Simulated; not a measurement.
**Mg started on a Sn site and a Sn vacancy, 7.70 Å apart on the ideal sites in rocksalt SnTe, 63 atoms, charge 0**

Method: DFT, PBEsol, PAW, plane waves.

Command:

```sh
dft run in.yaml --threads 4 --pin off --max-ram 42750MiB --runs-dir r --events-out ev --progress --plain --backend cuda --devices 0, --max-vram 37GiB
```

The input less its lattice and atoms:

```yaml
crystal:
  symmetry: { detect: false }
kpoints:
  mp_grid: { grid: [1, 1, 1], shift: [0.25, 0.25, 0.25] }
hamiltonian:
  xc: pbesol
scf:
  occupations: { method: fermi_dirac, width: 0.01 }
relax:
  f_tol: 0.03
  max_steps: 80
  escape_saddle: false
  adjacent_minimum: "off"
output:
  forces: true
  eigenvalues: true
  populations: true
```

Start:

```
Te Sn Mg
1.0
    12.56900    0.00000    0.00000
     0.00000   12.56900    0.00000
     0.00000    0.00000   12.56900
Te Sn Mg
32 30 1
Cartesian
  3.1339 12.5670 0.0118
  3.1476 12.5498 6.2539
  3.1523 6.2453 0.0253
  3.1479 6.2978 6.3167
  9.4317 0.0009 12.5676
  9.4199 12.5222 6.2542
  9.4453 6.2532 12.5581
  9.4116 6.2956 6.3214
  0.0112 3.1578 12.5390
  0.0163 3.1204 6.2894
  0.0026 9.4371 0.0324
  0.0095 9.4654 6.2966
  6.3099 3.1858 0.0084
  6.2567 3.1333 6.3083
  6.3419 9.4379 0.0014
  6.3399 9.4068 6.2876
  0.0288 12.5682 3.2049
  12.5617 12.5650 9.3869
  12.5667 6.2742 3.1321
  0.0070 6.2788 9.4082
  6.2984 12.5499 3.1249
  6.2794 0.0177 9.3938
  6.3391 6.2670 3.1594
  6.2883 6.2768 9.4096
  3.1791 3.1670 3.1330
  3.1744 3.1480 9.4265
  3.1557 9.4203 3.1532
  3.1323 9.4052 9.4362
  9.4199 3.1470 3.1795
  9.4386 3.0991 9.4342
  9.4141 9.4480 3.1355
  9.4184 9.4087 9.3989
  0.0070 0.0191 0.0036
  12.5659 0.0167 6.2899
  12.5476 6.2896 12.5514
  0.0110 6.3148 6.2624
  6.2943 0.0351 0.0486
  6.3061 12.5314 6.2788
  6.2730 6.2864 0.0304
  3.1479 3.1482 6.2661
  3.1781 9.4456 0.0126
  3.1392 9.4146 6.2826
  9.4138 3.1813 0.0041
  9.4295 3.1567 6.2986
  9.4035 9.4549 0.0322
  9.4214 9.4455 6.2908
  3.1464 0.0155 3.1627
  3.1637 0.0092 9.4193
  3.1591 6.2891 3.1665
  3.1414 6.2880 9.3869
  9.4424 12.5650 3.1261
  9.4117 12.5663 9.4366
  9.4595 6.2993 3.1522
  9.4499 6.2941 9.4459
  12.5627 3.1391 3.1203
  12.5671 3.0948 9.4253
  0.0232 9.4035 3.1402
  0.0040 9.4533 9.4219
  6.2841 3.1574 3.1643
  6.2497 3.1573 9.4108
  6.2977 9.3951 3.1531
  6.2908 9.4220 9.4125
  6.3042 6.3143 6.2707
```

Steps:

```
 step  energy less the first (eV)  largest force component (eV/Å)
start                       0.000                           0.455
    1                      -0.299                           0.183
    2                      -0.365                           0.041
    3                      -0.368                           0.028
```

A structure on the way, about -0.36 eV from the start:

```xyz
63
Lattice="12.5690 0.0000 0.0000 0.0000 12.5690 0.0000 0.0000 0.0000 12.5690" Properties=species:S:1:pos:R:3 pbc="T T T"
Te    3.1672   12.5664    0.0083
Te    3.1682   12.5580    6.2950
Te    3.1511    6.2666    0.0008
Te    3.2405    6.2857    6.2689
Te    9.4438    0.0056    0.0125
Te    9.4217    0.0029    6.2898
Te    9.4182    6.2799   12.5653
Te    9.3339    6.2841    6.2826
Te    0.0164    3.1561    0.0036
Te   12.5650    3.1590    6.2918
Te    0.0183    9.4315    0.0117
Te    0.0158    9.4112    6.2884
Te    6.2825    3.1393   12.5654
Te    6.2931    3.2315    6.2676
Te    6.2884    9.4062   12.5667
Te    6.2946    9.3255    6.2847
Te    0.0045   12.5576    3.1633
Te    0.0133   12.5681    9.4302
Te   12.5683    6.2891    3.1571
Te   12.5628    6.2967    9.4111
Te    6.3023   12.5543    3.1592
Te    6.3112   12.5480    9.4106
Te    6.2854    6.2768    3.2437
Te    6.2956    6.2819    9.2921
Te    3.1366    3.1272    3.1166
Te    3.1457    3.1368    9.4551
Te    3.1455    9.4175    3.1379
Te    3.1574    9.4306    9.4277
Te    9.4249    3.1378    3.1402
Te    9.4404    3.1496    9.4318
Te    9.4360    9.4268    3.1518
Te    9.4437    9.4345    9.4383
Sn    0.0683    0.0565    0.0091
Sn    0.0273    0.0258    6.3005
Sn    0.0389    6.2405   12.5609
Sn    0.0267    6.2826    6.2815
Sn    6.2589    0.0457    0.0234
Sn    6.2921    0.0207    6.3032
Sn    6.2270    6.2344   12.5553
Sn    3.1499    3.1467    6.2767
Sn    3.1470    9.4293   12.5669
Sn    3.1555    9.4086    6.2844
Sn    9.4195    3.1661    0.0029
Sn    9.4164    3.1774    6.2900
Sn    9.4303    9.4517    0.0252
Sn    9.4293    9.4452    6.3173
Sn    3.1472    0.0477    3.1124
Sn    3.1625    0.0621    9.4852
Sn    3.1515    6.2175    3.0863
Sn    3.1704    6.2363    9.4330
Sn    9.4414    0.0113    3.1502
Sn    9.4555    0.0374    9.4609
Sn    9.4091    6.2789    3.1483
Sn    9.4235    6.3074    9.4372
Sn    0.0348    3.1307    3.0928
Sn    0.0403    3.1391    9.4751
Sn    0.0188    9.4244    3.1253
Sn    0.0317    9.4422    9.4404
Sn    6.2142    3.1484    3.0988
Sn    6.2146    3.1610    9.4374
Sn    6.2845    9.3979    3.1445
Sn    6.2985    9.4091    9.4313
Mg    6.2906    6.2882    6.2682
```

End:

```
Te Sn Mg
1.0
    12.56900    0.00000    0.00000
     0.00000   12.56900    0.00000
     0.00000    0.00000   12.56900
Te Sn Mg
32 30 1
Direct
  0.25214 0.99989 0.00076
  0.25217 0.99899 0.50086
  0.25043 0.49883 0.99968
  0.25760 0.50021 0.49861
  0.75141 0.00034 0.00110
  0.74956 0.00012 0.50042
  0.74901 0.49950 0.99958
  0.74275 0.49994 0.49982
  0.00100 0.25128 0.00037
  0.99974 0.25137 0.50072
  0.00123 0.75056 0.00100
  0.00113 0.74887 0.50034
  0.49969 0.24960 0.99954
  0.50072 0.25689 0.49857
  0.50032 0.74806 0.99969
  0.50071 0.74216 0.49988
  0.00032 0.99918 0.25198
  0.00123 0.00013 0.75027
  0.99959 0.50056 0.25122
  0.99943 0.50124 0.74858
  0.50141 0.99867 0.25128
  0.50219 0.99841 0.74855
  0.49991 0.49918 0.25778
  0.50077 0.49979 0.73954
  0.24932 0.24868 0.24782
  0.25043 0.24989 0.75196
  0.25025 0.74892 0.24976
  0.25138 0.75044 0.75004
  0.74954 0.24950 0.24990
  0.75112 0.25065 0.75020
  0.75057 0.74986 0.25094
  0.75136 0.75068 0.75091
  0.00530 0.00455 0.00112
  0.00249 0.00207 0.50159
  0.00327 0.49659 0.99951
  0.00223 0.49975 0.49967
  0.49797 0.00360 0.00127
  0.50043 0.00191 0.50105
  0.49576 0.49620 0.99896
  0.25048 0.25020 0.49933
  0.25050 0.74985 0.99995
  0.25170 0.74857 0.50006
  0.74945 0.25136 0.00036
  0.74904 0.25276 0.50055
  0.75062 0.75170 0.00188
  0.75046 0.75122 0.50251
  0.25050 0.00346 0.24763
  0.25174 0.00513 0.75461
  0.25046 0.49447 0.24544
  0.25229 0.49634 0.75067
  0.75128 0.00095 0.25068
  0.75260 0.00305 0.75292
  0.74809 0.49948 0.25055
  0.74983 0.50174 0.75078
  0.00273 0.24930 0.24626
  0.00373 0.25033 0.75377
  0.00122 0.75008 0.24911
  0.00260 0.75147 0.75145
  0.49421 0.25015 0.24621
  0.49501 0.25160 0.75098
  0.49979 0.74746 0.25026
  0.50123 0.74903 0.75032
  0.50023 0.50003 0.49874
```

The calculation finished and met its thresholds.

Time: 11 s of wall time on one NVIDIA H100 with 4 processor threads, on a host shared with other runs; peak host memory 1.8 GiB.

How much energy did the relaxation gain, and which atom moved most?

0.37 eV in 3 steps, from a start with small random displacements; atom 24 (Te) moved 0.11 Å, the median atom 0.04 Å (drift of the whole cell removed).

The run had no spin, and a state with a moment may lie lower. The one k point has no symmetry partners, which can distort the end along one axis.
